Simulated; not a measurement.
Input:

Al$_{2}$Au:
Space group I4/mmm (No. 139); a = b = 3.616 Å, c = 7.664 Å, α = β = γ = 90.00°

| atom | site | symmetry | x | y | z |
|---|---|---|---|---|---|
| Au | 2a | 4/mmm | 0.0000 | 0.0000 | 0.0000 |
| Al | 4e | 4mm | 0.0000 | 0.0000 | 0.3357 |
(The calculation used a cell of 3 atoms; values per cell refer to that cell.)

This is the PBEsol-relaxed structure.

Question: All from plane-wave PAW PBEsol, unless another level is named. Predict the formation energy from the elements (no fitted shifts).

Answer: -0.21 eV/atom.

Question: What about the density of states at the Fermi level?

Answer: 0.30 states/eV per atom (mean over ±0.08 eV).

Question: Next, the gap with spin–orbit coupling?

Answer: none (metallic).

The cell is a constructed one: a structure type filled with these elements; neither database checked (COD, Materials Project) lists it. COD files the formula under space group No. 225, so this cell is another polymorph or a model. Its standing as an ambient phase is unchecked. The cell was relaxed with PBEsol under the symmetry of its start; of distortions, only those at the zone centre were tested. Axis ratios of metals converge slowly with the k-mesh, so a and c are less sure than the volume. The references are the lowest solids computed at this level, not always the standard phases. Spin–orbit coupling is left out wherever it is not named.

Potentials: the earlier of the program's two PAW sets. The files were generated under PBE; for other functionals the program regenerates the frozen cores, and for LDA and PBEsol the local potential too.
